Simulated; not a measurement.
W:
```
W
1.0
    4.11964     0.00000     0.00000
   -2.05982     3.56771     0.00000
    0.00000     0.00000    26.00000
W
2
Cartesian
  0.00000   2.37848  13.00000
  2.05982   1.18924  13.00000
```
The run is spin-polarised; directions of the spins, atom by atom: ↑ ↓.
The layer is periodic in x and y and isolated along z.

Relaxed with r²SCAN+D4. Special points in fractions of this cell's reciprocal vectors: Γ (0.000, 0.000, 0.000); M (0.500, 0.000, 0.000); K (0.333, 0.333, 0.000).

Task: List the band energies nearest the valence-band maximum at these points for r²SCAN+D4 in a plane-wave PAW code.

Result: In eV from the valence-band maximum; about four levels below and three above (degenerate sets whole), none deeper than 8.9 eV; points with the same levels are listed once.

```
k                      below           above
---  -----------------------  --------------
Γ ↑    -1.00 -1.00 0.00 0.00  0.94 0.94 1.10
M ↑  -1.93 -1.69 -1.37 -0.47  0.47 1.24 2.35
K ↑  -1.63 -1.60 -0.33 -0.18  0.50 1.62 2.96
```

Space group P6/mmm (flat honeycomb-type). The layer was typed in or built on a layer type; whether it exists free-standing was not checked. It is flat by the symmetry kept. Symmetry was held in the r²SCAN+D4 relaxation, as lowered by the spin order; its stability against distortions is not shown here. Spin order of the final state: antiferromagnetic, not a proven ground state; a ferromagnetic start lost its moments and ended higher in energy. Other orbital occupations within this spin state were not tried. Point labels and valley counts follow the cell and symmetry of the run, lower than the named group. Spin–orbit coupling is left out wherever it is not named.

Potentials: the later of the program's two PAW sets.
